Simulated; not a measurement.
The relaxed structure here is a generated cell of V3Si: the first start was made by placing the elements on the sites of a structure type, and the end was not matched to a known phase here, so it may be hypothetical. Known forms of V3Si include space group No. 223.

A relaxed structure of V₃Si. The numbers are results of PBE (plane waves to 420 eV, PAW, scalar-relativistic), not measurements.

```xyz
8
Lattice="5.5197 0.0000 0.0000 -2.7599 4.7802 0.0000 0.0000 0.0000 4.7884" Properties=species:S:1:pos:R:3 pbc="T T T"
V      1.4027     0.0000     0.0000
V      0.7013     1.2147     2.3942
V     -0.7013     1.2147     0.0000
V      4.1171     0.0000     2.3942
V      2.0585     3.5655     0.0000
V     -2.0585     3.5655     2.3942
Si     0.0000     3.1868     1.1971
Si     2.7599     1.5934     3.5913
```

Q: Determine the symmetry and give the standard cell with its independent sites.

A: Space group P6₃22 (No. 182); a = b = 5.520 Å, c = 4.788 Å, α = β = 90.00°, γ = 120.00°

```csv
atom,site,symmetry,x,y,z
V,6g,.2.,0.0000,0.2541,0.0000
Si,2c,3.2,0.3333,0.6667,0.2500
```

This is the AFLOW prototype AB3_hP8_182_c_g (as in Fe3C).

Q: Give the shortest distances between elements (the closest pairs, up to four, under 3.6 Å).

A: Si–V 2.41 Å; V–V 2.43 Å.

| Quantity | Value |
|---|---|
| Volume per atom | 15.79 Å³ |
| Density | 4.76 g/cm³ |
| Band gap | zero (metallic) |
| Density of states at the Fermi level | about 0.74 states/eV/atom (0.05 eV Fermi–Dirac broadening, 10×10×10 k-mesh) |
| Magnetic moment | zero (the starting moments vanished) |

No spin polarisation in the result: the starting moments vanished.

The run could not lower the symmetry of its start; a shaken copy of this end point relaxes with PBE to Cmcm (No. 63), 0.69 eV/atom lower.
